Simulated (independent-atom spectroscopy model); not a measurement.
X-ray reflectivity of CeO₂ / GaAs

Simulated: specular X-ray reflectivity by Parratt recursion with Névot-Croce roughness and Henke factors; no beam divergence or background; θ is the grazing angle of incidence, not 2θ. Photon energy 17479.3 eV; layers from the top.

```csv
layer,density (g/cm³),thickness (nm),roughness of its top (nm)
CeO₂,6.64,38.6,0.44
GaAs,5.32,substrate,0.92
```

(θ (°), log₁₀ R): (0.060, -0.01), (0.070, -0.02), (0.080, -0.02), (0.090, -0.02), (0.100, -0.03), (0.110, -0.03), (0.120, -0.04), (0.130, -0.05), (0.140, -0.06), (0.150, -0.09), (0.160, -0.23), (0.170, -0.71), (0.180, -0.79), (0.190, -1.21), (0.200, -1.18), (0.210, -1.27), (0.220, -1.59), (0.230, -1.67), (0.240, -1.61), (0.250, -1.75), (0.260, -2.01), (0.270, -2.05), (0.280, -1.99), (0.290, -2.07), (0.300, -2.28), (0.310, -2.40), (0.320, -2.34), (0.330, -2.33), (0.340, -2.47), (0.350, -2.65), (0.360, -2.68), (0.370, -2.62), (0.380, -2.65), (0.390, -2.80), (0.400, -2.94), (0.410, -2.93), (0.420, -2.88), (0.430, -2.94), (0.440, -3.08), (0.450, -3.18), (0.460, -3.16), (0.470, -3.13), (0.480, -3.19), (0.490, -3.31), (0.500, -3.40), (0.510, -3.39), (0.520, -3.37), (0.530, -3.42), (0.540, -3.53), (0.550, -3.61), (0.560, -3.60), (0.570, -3.59), (0.580, -3.63), (0.590, -3.73), (0.600, -3.80), (0.610, -3.81), (0.620, -3.80), (0.630, -3.83), (0.640, -3.92), (0.650, -3.99)

The reflectivity stays below one half from 0.17° on. Away from its ends the grid shows 9 minima deeper than 0.02 in log₁₀ R, and log₁₀ R is -4.0 at 0.65°.
